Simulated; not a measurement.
Each is relaxed and computed with DFT-PBEsol with PAW potentials. Which is the only metal?
(A) SiCO4, I-4 (Si on 2a, C on 2c, O on 8g)
(B) Co2Si, P4/nmm (Co on 2a, Co on 2c, Si on 2c)
(C) Si3N4, P6_3/m (Si on 6h, N on 2d, N on 6h)
(D) CaO, P4/nmm (Ca on 2c, O on 2a)

B, Co2Si, P4/nmm (Co on 2a, Co on 2c, Si on 2c). Co2Si: metal; CaO: gap 3.28 eV (indirect); Si3N4: gap 4.19 eV (indirect); SiCO4: gap 6.96 eV (indirect). Spin orders computed, not proven ground states: Co2Si, P4/nmm (Co on 2a, Co on 2c, Si on 2c) ferromagnetic. Constructed cells (a structure type filled with these elements, in neither database checked): Co2Si, P4/nmm (Co on 2a, Co on 2c, Si on 2c). Typed or built starts, not in the databases checked: CaO, P4/nmm (Ca on 2c, O on 2a); SiCO4, I-4 (Si on 2a, C on 2c, O on 8g). Not the usual ambient phase: CaO, P4/nmm (Ca on 2c, O on 2a). Unstable at this level: CaO, P4/nmm (Ca on 2c, O on 2a). All cells were relaxed under the symmetry of their starts (and spin orders); stability against distortions was not tested throughout.

Potentials: the earlier of the program's two PAW sets. The files were generated under PBE; for other functionals the program regenerates the frozen cores, and for LDA and PBEsol the local potential too.
